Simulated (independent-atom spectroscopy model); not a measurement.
Model calculation of the specular X-ray reflectivity by Parratt recursion with Névot-Croce roughness and Henke factors; no beam divergence or background; θ is the grazing angle of incidence, not 2θ. Photon energy 8047.8 eV (λ = 1.5406 Å).

Problem. A film of VO₂ lies on Si (density 2.33 g/cm³, roughness 0.91 nm). What thickness, density and surface roughness give this curve?

(θ (°), log₁₀ R): (0.090, -0.02), (0.130, -0.03), (0.170, -0.04), (0.210, -0.05), (0.250, -0.09), (0.290, -0.26), (0.330, -1.18), (0.370, -1.15), (0.410, -1.39), (0.450, -2.10), (0.490, -1.93), (0.530, -1.90), (0.570, -2.31), (0.610, -2.70), (0.650, -2.45), (0.690, -2.47), (0.730, -2.83), (0.770, -3.11), (0.810, -2.91), (0.850, -2.90), (0.890, -3.18), (0.930, -3.45), (0.970, -3.31), (1.010, -3.27), (1.050, -3.46), (1.090, -3.71), (1.130, -3.66), (1.170, -3.59), (1.210, -3.71), (1.250, -3.92), (1.290, -3.95), (1.330, -3.89), (1.370, -3.95), (1.410, -4.11), (1.450, -4.19), (1.490, -4.16), (1.530, -4.18), (1.570, -4.30), (1.610, -4.39), (1.650, -4.40), (1.690, -4.41), (1.730, -4.48), (1.770, -4.57), (1.810, -4.61), (1.850, -4.62), (1.890, -4.67), (1.930, -4.75), (1.970, -4.80), (2.010, -4.82), (2.050, -4.86)

Solution. The curve was made with thickness 25.1 nm, density 4.16 g/cm³ and roughness 0.27 nm. In a fit the fringe spacing fixes the thickness, the fringe contrast, and the critical angle where the film's is the higher one, the density, and the decay at high angle the roughness. Three successive clear minima on this grid, from 1.09° to 1.45°, give λ/(2Δsin θ) ≈ 25 nm without a refraction correction.
